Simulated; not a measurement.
This cell was written in a non-standard basis with a shifted origin.

```
SiGe
1.0
   -3.96546     0.00000   -11.20488
   -3.96546     0.00000     0.00000
    3.96546     3.96227    11.20488
Ge Si
4 4
Direct
  0.75834   0.92578   0.35919
  0.12742   0.05670   0.85919
  0.36628   0.81784   0.35919
  0.99720   0.68692   0.85919
  0.24158   0.44254   0.35919
  0.62225   0.56188   0.85919
  0.50238   0.18175   0.85919
  0.88304   0.30108   0.35919
```

What is the symmetry of this crystal? Give space group, standard cell and sites.

Orthorhombic, point group mmm, Pearson symbol oP8; the primitive cell holds 8 atoms. Sites, in one of the equivalent choices of origin:

Space group Pmma (No. 51); a = 3.9655 Å, b = 3.9623 Å, c = 11.2049 Å, α = β = γ = 90.00°

```csv
atom,site,symmetry,x,y,z
Si,2e,mm2,0.2500,0.0000,0.3207
Si,2f,mm2,0.2500,0.5000,0.4401
Ge,2e,mm2,0.7500,0.0000,0.1960
Ge,2f,mm2,0.7500,0.5000,0.0651
```

The structure was relaxed: PBE, not spin-polarised, no dispersion term. This is a model phase: the elements were set into a structure type, and it need not exist. (spglib and pymatgen; tolerance 0.01 Å.)
